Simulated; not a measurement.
Bi2Te2S:
```yaml
crystal:
  lattice:
    - [2.11524, 1.22123, 9.53254]
    - [-2.11524, 1.22123, 9.53254]
    - [0.00000, -2.44247, 9.53254]
  atoms:
    - { symbol: Bi, position: [0.40329, 0.40329, 0.40329] }
    - { symbol: Bi, position: [0.59177, 0.59177, 0.59177] }
    - { symbol: Te, position: [0.99503, 0.99503, 0.99503] }
    - { symbol: Te, position: [0.79790, 0.79790, 0.79790] }
    - { symbol: S, position: [0.21201, 0.21201, 0.21201] }
```

Relaxed with LDA. Special points in fractions of this cell's reciprocal vectors: Γ (0.000, 0.000, 0.000); T (0.500, 0.500, 0.500); H2 (0.822, 0.178, 0.500); H0 (0.500, -0.178, 0.178); L (0.500, 0.000, 0.000); S0 (0.339, -0.339, 0.000); S2 (0.661, 0.000, 0.339); F (0.500, 0.000, 0.500).

Problem. List the band energies nearest the valence-band maximum at these points for plane-wave PAW LDA.

Solution. In eV from the valence-band maximum; about four levels below and three above (degenerate sets whole), none deeper than 8.9 eV; points with the same levels are listed once.

```csv
k,below,above
Γ,-1.46 -1.46 -0.72 -0.72 0.00,0.46 0.92 0.92
T,-1.35 -1.35 -0.96 -0.96 -0.29,0.92 1.50 1.50
H2,-2.58 -1.91 -0.94 -0.64,1.46 1.78 2.53
L,-2.91 -2.37 -0.89 -0.42,0.68 1.43 2.68
S0,-3.04 -1.56 -1.32 -0.56,1.41 2.07 2.36
F,-2.06 -1.76 -1.49 -0.82,1.23 1.54 2.37
```

Space group R3m. The first step of the workflow began from a Materials Project structure, measured or hypothetical; the Crystallography Open Database copy checked does not list it. COD files the formula under space group No. 166. The layers here are stacked S–Bi–Te–Bi–Te, with sulfur on the outside; in the mineral tetradymite, Bi2Te2S, sulfur lies in the middle of each layer, so these levels are not those of the mineral. Whether it is the stable phase at ambient conditions was not checked. Symmetry was held in the LDA relaxation; whether a distortion lowers the energy is not shown. A crystal of weakly bound layers computed without a dispersion correction: the cell and the soft elastic constants depend strongly on that. Spin–orbit coupling is left out wherever it is not named.

Potentials: the later of the program's two PAW sets.
